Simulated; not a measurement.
A plane-wave DFT run (scalar-relativistic PAW potentials unless the input names others): input and command.

```yaml
crystal:
  lattice:
    - [3.6909576563, 0.0, 0.0]
    - [-1.8454788281, 3.1964630947, 0.0]
    - [0.0, 0.0, 12.2839730784]
  atoms:
    - { symbol: Tl, position: [0.0, 0.0, 0.5] }
    - { symbol: Tl, position: [0.0, 0.0, 0.0] }
    - { symbol: Cu, position: [0.3333333333, 0.6666666667, 0.25] }
    - { symbol: Cu, position: [0.6666666667, 0.3333333333, 0.75] }
    - { symbol: O, position: [0.3333333333, 0.6666666667, 0.404332] }
    - { symbol: O, position: [0.6666666667, 0.3333333333, 0.904332] }
    - { symbol: O, position: [0.3333333333, 0.6666666667, 0.095668] }
    - { symbol: O, position: [0.6666666667, 0.3333333333, 0.595668] }
basis:
  ecutwfc: 420
kpoints:
  mp_grid: { grid: [12, 12, 4] }
hamiltonian:
  xc: lda
  hubbard: { sites: [{ species: Cu, l: d, u_eff: 20.0 }] }
scf:
  occupations: { method: gaussian, width: 0.1 }
  max_iter: 80
output:
  forces: true
  eigenvalues: true
  stress: true
```

```bash
dft run input.yaml --threads 1 --pin off --max-ram 2560MiB --backend cpu --events-out ev --progress --plain --runs-dir out
```

Abridged log:
```
Basis set: ecut = 420 eV, 2825 PW (Γ)
Bands: 53, of which v1, the nominal top of the filled ones, is band 44 counted from 1 (43 counted from 0)
Symmetry: 24 space group operations
k-points: 57 of 576
SCF iter   1: F=—  HF=-37617.202195 eV  |F-HF|=—  |Δ(HF+E_count)|=         —  Δρ=8.27e-2  dr2=7.95e0  ethr=3.10e-3  ⟨swp⟩=6.5  Hψ=10499  notcnv=0  defer=13
SCF iter   2: F=—  HF=-37619.484636 eV  |F-HF|=—  |Δ(HF+E_count)|=    2.28e0  Δρ=1.20e-1  dr2=1.50e1  ethr=3.10e-3  ⟨swp⟩=3.1  Hψ=7203  notcnv=0  defer=187  recentre
SCF iter   3: F=—  HF=-37615.454295 eV  |F-HF|=—  |Δ(HF+E_count)|=    4.03e0  Δρ=3.34e-2  dr2=1.11e0  ethr=3.10e-3  ⟨swp⟩=3.2  Hψ=7127  notcnv=0  defer=218
SCF iter   4: F=—  HF=-37615.048104 eV  |F-HF|=—  |Δ(HF+E_count)|=   4.06e-1  Δρ=7.68e-3  dr2=3.89e-2  ethr=1.26e-3  ⟨swp⟩=2.0  Hψ=6124  notcnv=0  defer=219
SCF iter   5: F=—  HF=-37615.044503 eV  |F-HF|=—  |Δ(HF+E_count)|=   3.60e-3  Δρ=1.89e-3  dr2=2.79e-3  ethr=4.42e-5  ⟨swp⟩=2.0  Hψ=4390  notcnv=0  defer=218
SCF iter   6: F=—  HF=-37615.044212 eV  |F-HF|=—  |Δ(HF+E_count)|=   2.91e-4  Δρ=1.88e-4  dr2=3.63e-5  ethr=3.17e-6  ⟨swp⟩=2.0  Hψ=3388  notcnv=0  defer=218
SCF iter   7: F=—  HF=-37615.044209 eV  |F-HF|=—  |Δ(HF+E_count)|=   2.02e-6  Δρ=5.44e-5  dr2=2.72e-6  ethr=4.12e-8  ⟨swp⟩=2.1  Hψ=4164  notcnv=0  defer=218
SCF iter   8: F=—  HF=-37615.044210 eV  |F-HF|=—  |Δ(HF+E_count)|=   1.25e-7  Δρ=1.47e-5  dr2=4.56e-7  ethr=3.10e-9  ⟨swp⟩=2.1  Hψ=4605  notcnv=0  defer=218
SCF iter   9: F=-37615.044209 eV  HF=-37615.044209 eV  |F-HF|=2.67e-8  |Δ(HF+E_count)|=   1.35e-7  Δρ=5.43e-6  dr2=3.04e-8  ethr=1.14e-10  ⟨swp⟩=10.4  Hψ=12680  notcnv=0
SCF 1 converged in 9 iterations: F = -37615.044209 eV  dr2 = 3.04e-8
SCF converged after 9 iterations
Free energy (F): -37615.044209 eV
Harris-Foulkes:  -37615.044209 eV  (|F-HF|=2.67e-8)
Internal energy: -37615.039748 eV  (E = F + TS)
E sigma→0 (E₀):  -37615.041979 eV
Entropy (-TS):   -0.004461 eV (-0.558 meV/atom)
Fermi energy:    4.542506 eV
--- Forces (eV/Å), atoms counted from 1 ---
  atom   1  Tl     0.00000000     0.00000000     0.00000000
  atom   2  Tl     0.00000000     0.00000000     0.00000000
  atom   3  Cu     0.00000000     0.00000000     0.00000000
  atom   4  Cu     0.00000000     0.00000000     0.00000000
  atom   5  O      0.00000000     0.00000000     1.48319992
  atom   6  O      0.00000000     0.00000000     1.48319992
  atom   7  O      0.00000000     0.00000000    -1.48319992
  atom   8  O      0.00000000     0.00000000    -1.48319992
--- Stress (GPa, compression-positive) ---
      -14.521608       0.000000       0.000000
        0.000000     -14.521608       0.000000
        0.000000       0.000000      -7.362574
  P = ⅓ Tr σ = -12.1353 GPa (-121.353 kbar)
Occupation matrices written to <dir>
```

Q: What is wrong with this input?

A: The fault is an enormous or negative U (hamiltonian.hubbard: not typed → {"sites": [{"species": "Cu", "l": "d", "u_eff": 20.0}]}, the first being the value of the sound run). Setting it back cures it. The run converged all the same, with an energy at zero smearing 422 meV/atom above the reference's (the Hamiltonian itself differs), pressure -12.14 GPa, largest force 1.483 eV/Å, no gap on the mesh, so convergence alone doesn't show that an input is right. A reference run from the same start on usual settings converged with pressure -15.55 GPa, largest force 0.732 eV/Å, no gap on the mesh.

Cost: of two timed runs behind this (inputs of 8 atoms), the shorter took 30 s of wall time and the longer 38 s, on one thread (processor not recorded). For example: LDA single point, 30 s. The program was a development build.
